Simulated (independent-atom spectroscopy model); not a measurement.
# X-ray fluorescence of KMo₆S₈

Material: KMo₆S₈, density 4.919 g/cm³ (from a DFT-relaxed cell). Calculated with the Sherman equation for a thick sample under monochromatic light: primary fluorescence only, ideal detector. Only a fixed set of main lines is modelled (Kα, Kβ; from Sc Lℓ, Lη, Lα, Lβ1-4,6,15, Lγ1-3; from Gd Mα and Mβ, which are rough), and Siegbahn partners within 80 eV are merged at their weighted mean. Lines under 1 keV or 0.3 % are left out.

Conditions: 40 keV photons, incidence 45°, take-off 45° from the surface.

```tsv
energy (keV)	assignment	relative intensity	depth (μm)
17.374	Mo Kα2	51.9	57
17.479	Mo Kα1	100.0	58
19.601	Mo Kβ1,3	31.0	70
19.965	Mo Kβ2	4.8	72
```

The depth is the 1/e sampling depth of each line in this geometry.

No peak is listed for K, S: its lines are not excited, lie outside the range or fall under the cut.
